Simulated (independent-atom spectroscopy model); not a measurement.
**Microprobe k-ratios of Ba₂YCu₃O₆**

Material: Ba₂YCu₃O₆, density 6.099 g/cm³ (from a cell in the Crystallography Open Database). Simulated microprobe data: single-scattering Monte Carlo (8000 tracks, Dirac elastic cross sections, Joy-Luo stopping), k-ratios against notional pure-element standards, absorption on the way out, no fluorescence or Coster-Kronig feeding. H to Be give no line. Absorption of lines under 1 keV comes from tables that are poor there, so their k-ratios are uncertain by tens of per cent; lines near an edge of the matrix are ill-defined too.

Beam 25 keV at normal incidence, take-off angle 40°.

```
 line  mass share (%)  k-ratio  k / mass fraction  escaping fraction  mean depth (nm)
Ba Lα            42.2    0.381               0.90               0.84              620
 Y Lα            13.7   0.0778               0.57               0.37              690
Cu Kα            29.3    0.281               0.96               0.92              550
 O Kα            14.8   0.0590               0.40               0.13              740
```

Run: 1.0 s of CPU time on 1 thread of Intel(R) Xeon(R) Processor @ 2.60GHz (shared host), peak memory 0.87 GiB. The time includes the standards where they had not yet been cached.
